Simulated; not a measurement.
Input:

Input:
```yaml
crystal:
  lattice:
    - [6.8204017519, 0.0, 0.0]
    - [-3.410200876, 5.9066411812, 0.0]
    - [0.0, 0.0, 32.0]
  periodic: [true, true, false]
  atoms:
    - { symbol: I, position: [0.6455017645, 0.0, 0.5472948516] }
    - { symbol: I, position: [0.3544982355, 0.3544982355, 0.5472948516] }
    - { symbol: I, position: [0.0, 0.6455017645, 0.5472948516] }
    - { symbol: Rh, position: [0.6666666667, 0.3333333333, 0.5] }
    - { symbol: Rh, position: [0.3333333333, 0.6666666667, 0.5] }
    - { symbol: I, position: [0.3544982355, 0.0, 0.4527051484] }
    - { symbol: I, position: [0.6455017645, 0.6455017645, 0.4527051484] }
    - { symbol: I, position: [0.0, 0.3544982355, 0.4527051484] }
kpoints:
  mp_grid: { grid: [6, 6, 1] }
hamiltonian:
  xc: r2scan
  dispersion: d4
  pseudopotentials: { kind: paw }
scf:
  occupations: { method: gaussian, width: 0.01 }
relax:
  f_tol: 0.002
  max_steps: 80
  cell: { stress_2d_tol: 0.01 }
output:
  eigenvalues: true
```

Output (shortened):

```
Pseudopotential: I, paw, valence charge 17
Pseudopotential: Rh, paw, valence charge 17
Functional definition: r2SCAN
Crystal: 8 atoms, lattice volume = 1289.141 Å³
Basis set: ecut = 500 eV, 32817 PW (Γ), exchange–correlation on 200×200×960 points (64 copies of the dense FFT grid, shifted against one another)
Bands: 82, of which v1, the nominal top of the filled ones, is band 68 counted from 1 (67 counted from 0)
Symmetry: 12 space group operations
Space group: P-31m (ITA 162), of the structure as read, at distance tolerance 1.1e-4 Å
k-points: 7 of 36
SCF 1 converged in 9 iterations: F = -58002.238753 eV  dr2 = 1.05e-8
relax step   1: F+E_penalty+E_count = -58002.23875343 eV  Δ(F+E_penalty+E_count) = +0.000e0 eV  max|allowed force component| = 3.476e-3 eV/Å  Δτ_max = 0.0000 Å  P = -0.009 N/m  Ω = 1289.141 Å³  fix = [c, alpha, beta]  reactions: c  0.000 N/m  (9 SCF iters, …
Crystal: 8 atoms, lattice volume = 1289.075 Å³
SCF 2 converged in 7 iterations: F = -58002.238738 eV  dr2 = 1.84e-10
relax step   2: F+E_penalty+E_count = -58002.23873848 eV  Δ(F+E_penalty+E_count) = +1.495e-5 eV  max|allowed force component| = 6.630e-3 eV/Å  Δτ_max = 0.0017 Å  P = +0.007 N/m  Ω = 1289.075 Å³  energy of the carried Pulay correction = +2.217e-6 eV  fix = [c, …
Crystal: 8 atoms, lattice volume = 1289.042 Å³
SCF 3 converged in 9 iterations: F = -58002.238762 eV  dr2 = 3.03e-13
relax step   3: F+E_penalty+E_count = -58002.23876192 eV  Δ(F+E_penalty+E_count) = -8.493e-6 eV  max|allowed force component| = 7.777e-5 eV/Å  Δτ_max = 0.0005 Å  P = -0.001 N/m  Ω = 1289.042 Å³  energy of the carried Pulay correction = +3.333e-6 eV  fix = [c, …
Crystal: 8 atoms, lattice volume = 1289.042 Å³
SCF 4 converged in 11 iterations: F = -58002.238760 eV  dr2 = 1.46e-13
relax step   4: F+E_penalty+E_count = -58002.23875952 eV  Δ(F+E_penalty+E_count) = +2.397e-6 eV  max|allowed force component| = 7.782e-5 eV/Å  Δτ_max = 0.0000 Å  P = -0.001 N/m  Ω = 1289.042 Å³  fix = [c, alpha, beta]  reactions: c  0.000 N/m  stress off …
SCF converged after 11 iterations
Free energy (F): -58002.238760 eV
Harris-Foulkes:  -58002.238760 eV  (|F-HF|=3.64e-11)
Internal energy: -58002.238760 eV  (E = F + TS)
E sigma→0 (E₀):  -58002.238760 eV
Fermi energy:    -5.091834 eV
--- Per-component energies (eV) ---
  E_band       = -4678.968401
  E_kinetic    = 2279.238513
  E_local      = -282272.863351  (includes V_loc(G=0)·N_el)
  E_nonlocal   = 168.690663
  E_hartree    = 139815.262633
  E_xc         = -1156.265235
  E_vxc        = -1462.193736  (∫ρ·V_xc dr)
  E_paw        = -36240.965910  (= ΣΔE_a)
  E_vpaw       = -3113.862719  (= ΣTr[D̂ρ^β])
  E_aug_tail   = 0.001111  (compensation charges beyond the density's cutoff)
  E_vtau       = 91.495757  (kinetic-family band-sum trace: ∫τ·v_τ [+ j·A + Jᵃ·Aᵃ] dr)
  E_ewald      = 119405.725157
  E_disp       = -0.760739  (pairwise vdW)
  E_core_change = -0.301601  (= ΣΔE_core)
  E_smearing   =  0.000000  (= −TS)
  E_closure    = 0.000000  (closes the sum)
  Σ components = -58002.238760   (vs F -58002.238760, Δ=0.00e0)
--- Forces (eV/Å), atoms counted from 1 ---
  atom   1  I     -0.00007782     0.00000000    -0.00002887
  atom   2  I      0.00003891     0.00006740    -0.00002887
  atom   3  I      0.00003891    -0.00006740    -0.00002887
  atom   4  Rh     0.00000000     0.00000000     0.00000000
  atom   5  Rh     0.00000000     0.00000000     0.00000000
  atom   6  I      0.00007782     0.00000000     0.00002887
  atom   7  I     -0.00003891    -0.00006740     0.00002887
  atom   8  I     -0.00003891     0.00006740     0.00002887
  max |Σ_I F_I| component: 8.88e-19 eV/Å
--- 2D stress c σ (N/m, compression-positive) ---
       -0.001402       0.000000       0.000000
        0.000000      -0.001402       0.000000
        0.000000       0.000000       0.000000
  P = ½ c Tr σ = -0.0014 N/m
--- Band table (eV; the first three rows and the last of 7) ---
  k-point 0: bands = ["-86.0499", "-86.0497", "-53.1754", "-53.1710", "-53.1602", "-53.1602", "-53.1596", "-53.1596", "-51.5025", "-51.4994", "-51.4994", "-51.4950", "-51.4948", "-51.4948", "-51.4930", "-51.4930", "-51.4914", "-51.4907", "-51.4907", …
  k-point 1: bands = ["-86.0499", "-86.0497", "-53.1752", "-53.1713", "-53.1604", "-53.1603", "-53.1595", "-53.1594", "-51.5024", "-51.4993", "-51.4993", "-51.4950", "-51.4948", "-51.4948", "-51.4931", "-51.4930", "-51.4914", "-51.4910", "-51.4909", …
  k-point 2: bands = ["-86.0498", "-86.0497", "-53.1745", "-53.1720", "-53.1606", "-53.1605", "-53.1593", "-53.1591", "-51.5020", "-51.4992", "-51.4990", "-51.4950", "-51.4948", "-51.4948", "-51.4935", "-51.4930", "-51.4915", "-51.4913", "-51.4911", …
  k-point 6: bands = ["-86.0498", "-86.0498", "-53.1733", "-53.1733", "-53.1611", "-53.1598", "-53.1598", "-53.1588", "-51.5016", "-51.4989", "-51.4989", "-51.4949", "-51.4949", "-51.4948", "-51.4935", "-51.4935", "-51.4919", "-51.4913", "-51.4913", …
  ° read free of the cell's end (the report's vacuum.weakly_bound_levels)
--- Relaxed structure (3 steps of the walk, 2 accepted, 1 SCFs on fresh bases) ---
  F+E_penalty+E_count = -58002.23875952 eV   max|allowed force component| = 7.782e-5 eV/Å   (the final SCF, on the basis selected at the relaxed cell)
  cell:  # Å, volume = 1289.0423 Å³
    - [6.8201397944734286, 2.886621790378507e-11, 5.23094785675982e-84]
    - [-3.4100698972617134, 5.906414319360736, -4.637767444162494e-84]
    - [2.454259111194602e-83, -1.095603923099556e-83, 32.0]
  atoms:
    - { symbol: I, position: [0.6455249732951119, 0.0, 0.5472812991762249] }
    - { symbol: I, position: [0.354475026704888, 0.35447502670488806, 0.5472812991762249] }
    - { symbol: I, position: [5.551115123125783e-17, 0.6455249732951118, 0.5472812991762249] }
    - { symbol: Rh, position: [0.6666666666666665, 0.33333333333333326, 0.5] }
    - { symbol: Rh, position: [0.3333333333333333, 0.6666666666666666, 0.5] }
    - { symbol: I, position: [0.35447502670488795, 0.0, 0.4527187008237751] }
    - { symbol: I, position: [0.6455249732951118, 0.6455249732951119, 0.4527187008237751] }
    - { symbol: I, position: [2.7755575615628914e-17, 0.3544750267048879, 0.4527187008237751] }
```

Cost: roughly 5 core-minutes on shared cores.

The layer was cut from a bulk entry of the Materials Project (measured or hypothetical); whether that bulk phase is the ambient one, and whether the layer has been isolated, was not checked. The cell was relaxed with r²SCAN+D4 under the symmetry of its start; whether a distortion lowers the energy is not shown. No spin polarisation was allowed. Scalar-relativistic: spin–orbit coupling is off unless named, which matters more the heavier the elements.

Potentials: the later of the program's two PAW sets.

The program is a plane-wave DFT code.
